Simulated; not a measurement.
Clean, relaxed (001) surface of ZrGa3, space group I4/mmm (No. 139) (top face towards +c; atoms held fixed, by place in the list: 1, 2, 3, 4):

```yaml
crystal:
  lattice:
    - [3.91675, 0.00000, 0.00000]
    - [0.00000, 3.91675, 0.00000]
    - [0.00000, 0.00000, 23.88505]
  atoms:
    - { symbol: Ga, position: [0.50000, 0.00000, 0.35587] }
    - { symbol: Ga, position: [0.00000, 0.50000, 0.35587] }
    - { symbol: Zr, position: [0.50000, 0.50000, 0.45196] }
    - { symbol: Ga, position: [0.00000, 0.00000, 0.45196] }
    - { symbol: Ga, position: [0.00000, 0.50000, 0.54922] }
    - { symbol: Ga, position: [0.50000, 0.00000, 0.54922] }
    - { symbol: Zr, position: [0.00000, 0.00000, 0.64101] }
    - { symbol: Ga, position: [0.50000, 0.50000, 0.65916] }
```

Level of theory: DFT PBE, scalar-relativistic, plane waves, PAW. Cutoff 420 eV; k points 7×7×1 on the computed 8-atom cell (Γ-centred); Gaussian smearing, width 0.10 eV; no spin polarisation. The cell repeats along c with a dipole correction in the vacuum.

F (atom) is put at the top (Ga) at (0.50, 0.50) site, one adsorbate per 15.3 Å², and relaxed. E_ads counts from the clean slab and the free adsorbate (spin-polarised where it has unpaired electrons); negative means bound. Heights count from the highest slab atom after relaxation. Bonded neighbours lie within 1.25 times the sum of covalent radii (1.35 for H) and, on that scale, within 12 % of the closest. With the adsorbate the cell is lengthened along c to keep the vacuum.

(1) How strongly does it bind, and where does its anchoring atom end?

(2) How high does its anchoring atom sit over the highest slab atom, and what is the shortest contact with the surface?

(3) The clean face has a work function of 4.23 eV. How does the adsorbate change it?

Each end is the local minimum or symmetric point that its start leads to. The slab is only 6.9 Å thick, so the energies aren't converged with thickness.

Spin polarisation was left out, and a magnetic state may lie lower.

Results:

(1) -3.66 eV; at (0.50, 0.50), 1 bonded neighbour (Ga), largest slab move 0.7 Å.

(2) 1.78 Å; F–Ga 1.78 Å.

(3) By +3.76 eV.

Wall-clock times, where recorded: PBE cell relaxation (4 atoms), 2.9 min on one thread of Arm Neoverse V2; PBE relaxation (4 runs, 8 to 9 atoms), 1.9 to 11 min each on one thread (processor not recorded); PBE single point, 8 min on one thread (processor not recorded). This isn't a like-for-like benchmark. Some hosts were shared, so the times are rough. The program was a development build.
